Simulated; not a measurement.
HgO in space group P3_221 (No. 154; Hg on 3a, O on 3b) at seven volumes, PBE (plane waves, PAW), shape and atoms relaxed at each. One row is withheld.

```tsv
V (Å³/atom)	P (GPa)	gap on the k-mesh (eV)
17.183	2.14	1.44
17.749	1.21	1.52
18.316	?	?
18.882	0.00	1.62
19.448	-0.38	1.67
20.015	-0.67	1.71
20.581	-0.88	1.75
```

### Question
Fit the shown pressures and predict the withheld one.

### Answer
P = (3/2)B₀(x^(7/2) − x^(5/2))[1 + (3/4)(B′ − 4)(x − 1)] with x = (V₀/V)^(2/3). Least squares on the six rows gives V₀ = 18.883 Å³/atom, B₀ = 15.1 GPa, B′ = 8.88. At V = 18.316, x = 1.0205 and P = 0.53 GPa. The run itself gave 0.50 GPa.

### Question
Do the same for the gap.

### Answer
A parabola in y = ln(V/V₀) gives E_g = 1.62 + (1.7)y + (-3)y² eV; at y = -0.0305 that is 1.57 eV. The run gave 1.58 eV.

The workflow started from a Materials Project entry (that database holds measured and hypothetical structures alike); the Crystallography Open Database copy checked does not list it. COD files the formula under space group No. 44, 62, so this cell is another polymorph or a model. Whether it is the stable phase at ambient conditions was not checked. The cell was relaxed with PBE under the symmetry of its start; its stability against distortions is not shown here. A crystal of weakly bound chains computed without a dispersion correction: the cell and the soft elastic constants depend strongly on that. Spin–orbit coupling is left out wherever it is not named.

Potentials: the later of the program's two PAW sets.
